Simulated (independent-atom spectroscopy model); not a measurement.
## ScCl: electron backscattering and penetration

Material: ScCl, density 2.872 g/cm³ (from a cell in the Crystallography Open Database). Simulated by single-scattering Monte Carlo in a thick homogeneous target (6000 tracks per energy, so values carry statistical noise): Dirac partial-wave elastic cross sections of free atoms and continuous slowing down by the Joy-Luo formula, without straggling or secondary electrons. Tracks are followed down to 3 % of the beam energy or 100 eV, whichever is larger.

Beam tilt 0° from the normal.

```
beam (keV)  backscatter coefficient  mean exit energy / beam energy  depth holding 99 % of tracks (nm)  median deposition depth (nm)  radius holding 90 % of exits (nm)
         5                     0.24                            0.66                                310                           100                                170
        10                     0.22                            0.64                                960                           330                                570
        15                     0.22                            0.66                               1900                           650                               1100
```

Run: 1.1 s of CPU time on 1 thread of Intel(R) Xeon(R) Processor @ 2.60GHz (shared host), peak memory 0.87 GiB.
